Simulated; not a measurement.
LiMg₂ in space group I4/mmm (No. 139; Li on 2b, Mg on 4e), the unnamed program at the PBE level (PAW), all energies at zero smearing, with the estimated change up to a 700 eV cutoff added, with one set of potentials and settings (totals compare only within such a set). Cell of 3 atoms (1 Li, 2 Mg): -4052.470 eV.

```tsv
element	reference phase	E (eV/atom)
Li	Fm-3m, 1 atoms in the cell	-204.6902
Mg	P6_3/mmc, 2 atoms in the cell	-1923.8026
```

Formation energy per atom, worked out: (-4052.470 − 1×(-204.6902) − 2×(-1923.8026))/3 = -0.058 eV/atom (-6 kJ per mol of atoms), at 0 K, without zero-point energy or fitted corrections.

The workflow started from a Materials Project entry (that database holds measured and hypothetical structures alike); the Crystallography Open Database copy checked does not list it. Whether it is the stable phase at ambient conditions was not checked. Symmetry was held in the PBE relaxation; its stability against distortions is not shown here. The references are the lowest solids computed at this level, not always the standard phases.

Potentials: the later of the program's two PAW sets.
